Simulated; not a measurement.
Property card for SrHfO₃

SrHfO$_{3}$:
```
SrHfO3
1.0
    4.10580     0.00000     0.00000
    0.00000     4.10580     0.00000
    0.00000     0.00000     4.10580
Sr Hf O
1 1 3
Direct
  0.50000   0.50000   0.50000
  0.00000   0.00000   0.00000
  0.00000   0.50000   0.00000
  0.50000   0.00000   0.00000
  0.00000   0.00000   0.50000
```

Space group Pm-3m (No. 221), cubic perovskite; conventional cell a = 4.106 Å, b = 4.106 Å, c = 4.106 Å, α = 90.00°, β = 90.00°, γ = 90.00°.

Method: the unnamed program at the PBEsol level (PAW). The cell and atoms are relaxed at this level. Other levels are named where they apply.

### Cell and energy

Volume per atom: 13.84 Å³
Density: 7.54 g/cm³
Formation energy from the elements (no fitted shifts): -3.34 eV/atom

### Electronic structure

Band gap: 3.72 eV (indirect)
Valence-band maximum: at R
Conduction-band minimum: at Γ
Smallest direct gap on the standard path: 3.90 eV
Electron effective mass, band 1 of 3 at the edge: 2.0 along [100], 0.63 along [110], 0.51 along [111] (mₑ)
Electron effective mass, band 2 of 3 at the edge: 0.33 along [100], 0.52 along [110], 0.44 along [111] (mₑ)
Electron effective mass, band 3 of 3 at the edge: 0.33 along [100], 0.33 along [110], 0.44 along [111] (mₑ)
Electron effective mass with spin–orbit coupling, band 1 of 2 at the edge: 0.75 along [100], 0.58 along [110], 0.49 along [111] (mₑ)
Electron effective mass with spin–orbit coupling, band 2 of 2 at the edge: 0.33 along [100], 0.38 along [110], 0.44 along [111] (mₑ)
HSE06 gap on the PBEsol cell: 5.38 eV
Gap with spin–orbit coupling: 3.64 eV

### Mechanics

Bulk modulus (Birch–Murnaghan fit): 1710 kbar
Pressure derivative B′: 4.3
Elastic constants (relaxed ions, GPa): C11 = 365, C12 = 74.1, C44 = 80.8
Mechanical stability: stable (all eigenvalues of C positive)
Hill bulk and shear moduli: 171 and 102 GPa
Young's modulus: 256 GPa
Poisson's ratio: 0.25
Debye temperature from the elastic constants: 508 K

### Dielectric response

- Electronic dielectric constant ε∞ (DFPT): 4.47
- Born charges (a third of the trace): Sr +2.59, Hf +5.76, O -2.78 e

### Charges

- Bader charges: Sr +1.59, Hf +2.56, O -1.38 e

The workflow started from a Materials Project entry (that database holds measured and hypothetical structures alike); the Crystallography Open Database files this formula in space group No. 221, but the cells were not matched. Its standing as an ambient phase is unchecked. Symmetry was held in the PBEsol relaxation; its stability against distortions is not shown here. The run is not spin-polarised. The references are the lowest solids computed at this level, not always the standard phases (solids in place of the gases). Spin–orbit coupling is left out wherever it is not named.

Potentials: the later of the program's two PAW sets.
